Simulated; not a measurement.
## KMoF6, relaxation

The command:

```bash
dft run input.yaml --threads 2 --pin off --max-ram 3584MiB --backend cpu --events-out ev --progress --plain --runs-dir out
```

Input:

```yaml
crystal:
  lattice:
    - [0.0, 4.287098, 4.287098]
    - [4.287098, 0.0, 4.287098]
    - [4.287098, 4.287098, 0.0]
  atoms:
    - { symbol: F, position: [0.788, 0.212, 0.212] }
    - { symbol: F, position: [0.212, 0.788, 0.212] }
    - { symbol: F, position: [0.212, 0.788, 0.788] }
    - { symbol: F, position: [0.788, 0.212, 0.788] }
    - { symbol: F, position: [0.212, 0.212, 0.788] }
    - { symbol: F, position: [0.788, 0.788, 0.212] }
    - { symbol: Mo, position: [0.0, 0.0, 0.0] }
    - { symbol: K, position: [0.5, 0.5, 0.5] }
  symmetry: { tolerance: 0.0003 }
kpoints:
  mp_grid: { grid: [5, 5, 5], shift: [0, 0, 0] }
magnetization:
  spin_polarized: false
scf:
  occupations: { method: methfessel_paxton, width: 0.0631 }
  lower_state_search: "off"
hamiltonian:
  pseudopotentials: { kind: paw }
  xc: pbe
basis:
  ecutwfc: 420
  fft_grid_basis: typed
relax:
  max_steps: 40
  f_tol: 0.03
output:
  forces: true
  stress: true
  eigenvalues: true
  bader: true
  populations: true
  elf: true
  write_potential: true
  volumetric_format: npy
  dos:
    e_range: [-12, 8]
    de: 0.05
    projected: { site_lists: { F: [F], K: [K], Mo: [Mo] } }
  write_density: true
checkpoint:
  read: saved_state
```

Origin of the cell: a known structure type with other elements, at an estimated volume, so it need not be a known compound.

The saved state is a converged single point of the same cell.

Excerpt of the output:

```
SCF iter   1: F=—  HF=-11347.738205 eV  Δρ=6.37e-4  dr2=1.07e-3
SCF iter   2: F=—  HF=-11347.738611 eV  S|Δr|=    0.00e0  Δρ=4.70e-4  dr2=6.17e-4
SCF iter   3: F=—  HF=-11347.738594 eV  S|Δr|=    0.00e0  Δρ=4.42e-4  dr2=5.17e-4
SCF iter   4: F=—  HF=-11347.738546 eV  S|Δr|=    0.00e0  Δρ=3.91e-4  dr2=3.74e-4
SCF iter   5: F=—  HF=-11347.738481 eV  S|Δr|=    0.00e0  Δρ=2.53e-4  dr2=1.24e-4
SCF iter   6: F=—  HF=-11347.738615 eV  S|Δr|=    0.00e0  Δρ=8.45e-5  dr2=9.10e-6
SCF iter   7: F=—  HF=-11347.738593 eV  S|Δr|=    0.00e0  Δρ=1.84e-5  dr2=5.07e-7
SCF iter   8: F=-11347.738593 eV  HF=-11347.738593 eV  S|Δr|=    0.00e0  Δρ=3.16e-6  dr2=1.23e-8
relax step   1: F+E_penalty+E_count = -11347.738593 eV  Δ(F+E_penalty+E_count) = +0.000e0 eV  max|allowed force component| = 2.479e0 eV/Å  Δτ_max = 0.0000 Å  (8 SCF iters, accepted)
relax step   2: F+E_penalty+E_count = -11348.165483 eV  Δ(F+E_penalty+E_count) = -4.269e-1 eV  max|allowed force component| = 2.403e-1 eV/Å  Δτ_max = 0.0541 Å  (8 SCF iters, dr2 threshold 1.00e-4 eV, accepted)
relax step   3: F+E_penalty+E_count = -11348.170250 eV  Δ(F+E_penalty+E_count) = -4.767e-3 eV  max|allowed force component| = 1.027e-2 eV/Å  Δτ_max = 0.0064 Å  (7 SCF iters, dr2 threshold 3.61e-6 eV, accepted)
relax step   4: F+E_penalty+E_count = -11348.170250 eV  Δ(F+E_penalty+E_count) = -2.346e-8 eV  max|allowed force component| = 1.025e-2 eV/Å  Δτ_max = 0.0000 Å  (2 SCF iters, accepted)
WARN: The input density's exchange-correlation potential varies sharply where the density is thin. Do not read a vacuum level from v_tot or v_xc, or from such a field of the output density. O […]
SCF 4 converged in 2 iterations: F = -11348.170250 eV  dr2 = 1.80e-8
SCF converged after 2 iterations
Stability not checked: this state was not tested for a lower state beside it, because cold or Methfessel-Paxton smearing, or corrected tetrahedra, fill the levels in a way that the test cannot read (fill_not_monotonic; […]
Free energy (F): -11348.170250 eV
Harris-Foulkes:  -11348.170250 eV  (|F-HF|=2.26e-9)
Internal energy: -11348.166610 eV  (E = F + TS)
E sigma→0 (E₀):  -11348.169340 eV
Entropy (-TS):   -0.003640 eV (-0.455 meV/atom)
Fermi energy:    2.814165 eV
--- Per-component energies (eV) ---
  E_band       = -820.106817
  E_kinetic    = 1931.083996
  E_local      = -7839.890701  (includes V_loc(G=0)·N_el)
  E_nonlocal   = 592.902841
  E_hartree    = 3033.293226
  E_xc         = -795.145925
  E_vxc        = -1004.352848  (∫ρ·V_xc dr)
  E_paw        = -5184.405281  (= ΣΔE_a)
  E_vpaw       = -566.446331  (= ΣTr[D̂ρ^β])
  E_aug_tail   = 0.012250  (compensation charges beyond the density's cutoff)
  E_ewald      = -3086.017016
  E_smearing   = -0.003640  (= −TS)
  Σ components = -11348.170250   (vs F -11348.170250, Δ=0.00e0)
--- Forces (eV/Å), atoms counted from 1 ---
  atom   1  F      0.010249    -0.000000    -0.000000
  atom   2  F      0.000000     0.010249    -0.000000
  atom   3  F     -0.010249     0.000000     0.000000
  atom   4  F     -0.000000    -0.010249     0.000000
  atom   5  F      0.000000    -0.000000     0.010249
  atom   6  F      0.000000     0.000000    -0.010249
  atom   7  Mo     0.000000    -0.000000    -0.000000
  atom   8  K      0.000000    -0.000000     0.000000
  max |Σ_I F_I| component: 1.56e-17 eV/Å
--- Stress (GPa, compression-positive) ---
        5.879874      -0.000000       0.000000
       -0.000000       5.879874       0.000000
        0.000000       0.000000       5.879874
  P = ⅓ Tr σ = 5.8799 GPa (58.799 kbar)
--- Relaxed structure (4 steps of the walk, 4 accepted, 0 SCFs on fresh bases) ---
  F+E_penalty+E_count = -11348.170250 eV   max|allowed force component| = 1.025e-2 eV/Å
  atoms:
    - { symbol: F, position: [0.780946, 0.219054, 0.219054] }
    - { symbol: F, position: [0.219054, 0.780946, 0.219054] }
    - { symbol: F, position: [0.219054, 0.780946, 0.780946] }
    - { symbol: F, position: [0.780946, 0.219054, 0.780946] }
    - { symbol: F, position: [0.219054, 0.219054, 0.780946] }
    - { symbol: F, position: [0.780946, 0.780946, 0.219054] }
    - { symbol: Mo, position: [4.552e-19, 2.528e-19, -4.552e-19] }
    - { symbol: K, position: [0.5, 0.5, 0.5] }
--- Löwdin populations: 8 sites ---
  site symbol       q [e]
     0      F      7.4243
     1      F      7.4243
     2      F      7.4243
     3      F      7.4243
     4      F      7.4243
     5      F      7.4243
     6     Mo     12.0187
     7      K      8.1439
  spilling = 0.004484 (of n_electrons = 65.000000)
--- Bader charges: 8 sites ---
  site symbol  charge [e]  shift [e]
     0      F     -0.6212     0.0013
     1      F     -0.6212     0.0013
     2      F     -0.6212     0.0013
     3      F     -0.6212     0.0013
     4      F     -0.6212     0.0013
     5      F     -0.6212     0.0013
     6     Mo      2.8266     0.0083
     7      K      0.9005     0.0002
  estimated error of the sums over rays = 9.6e-5 e
```

The starting structure.

Space group Fm-3m (No. 225); the run's cell has a = 6.063 Å, b = 6.063 Å, c = 6.063 Å, α = 60.00°, β = 60.00°, γ = 60.00°. Shortest distances: F–Mo 1.82 Å, F–K 2.47 Å, F–F 2.57 Å.

The relaxed structure.

Space group Fm-3m (No. 225); the run's cell has a = 6.063 Å, b = 6.063 Å, c = 6.063 Å, α = 60.00°, β = 60.00°, γ = 60.00°. Shortest distances: F–Mo 1.88 Å, F–K 2.41 Å, F–F 2.66 Å.

| Quantity | Value |
| --- | --- |
| Free energy lowered by | 54.0 meV/atom |
| Final pressure | 5.88 GPa |
| Relaxation steps listed | 4 |

Caveats: no moments, though an odd count or open d shells may carry them; the SCF threshold is looser than advised for a stress; the exchange-correlation potential is rough where the density is thin; the relaxation held the start's symmetry, so the end may be a saddle point.

It ran for 29 s of wall time on 2 CPU thread(s) of a shared host, from a saved density.
